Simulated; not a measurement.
HgS in space group P3_221 (No. 154; Hg on 3a, S on 3b), plane-wave PAW r²SCAN+D4. The conduction-band minimum lies at Γ, with 1 equivalent valley. Second derivatives d²E/dk² of the lowest band at one valley (eV·Å²), along Cartesian directions:

```json
[
 {"direction": "[100]", "d²E/dk²": "8.650"},
 {"direction": "[010]", "d²E/dk²": "8.650"},
 {"direction": "[001]", "d²E/dk²": "20.57"},
 {"direction": "[110]", "d²E/dk²": "8.650"},
 {"direction": "[101]", "d²E/dk²": "14.61"},
 {"direction": "[011]", "d²E/dk²": "14.61"}
]
```

Q: Find the principal effective masses, the density-of-states mass and the conductivity mass.

A: Off-diagonal terms follow from H_xy = H[110] − (H_xx + H_yy)/2, and m*/mₑ = 7.620 eV·Å² over each eigenvalue: 0.37, 0.88, 0.88. One valley's DOS mass (m₁m₂m₃)^(1/3) = 0.66, conductivity mass 3/(Σ 1/mᵢ) = 0.60 mₑ.

Q: What effective density of states Nc follows at 300 K for parabolic valleys?

A: Nc = 2.509e19 × 1 × (0.66)^(3/2) ≈ 1.3e19 cm⁻³.

The r²SCAN+D4 relaxation kept the symmetry of its start; of distortions, only those at the zone centre were tested. Spin–orbit coupling is left out wherever it is not named.

Potentials: the later of the program's two PAW sets.

Edges and masses are those of Kohn–Sham bands, whose gap is no quasiparticle gap.
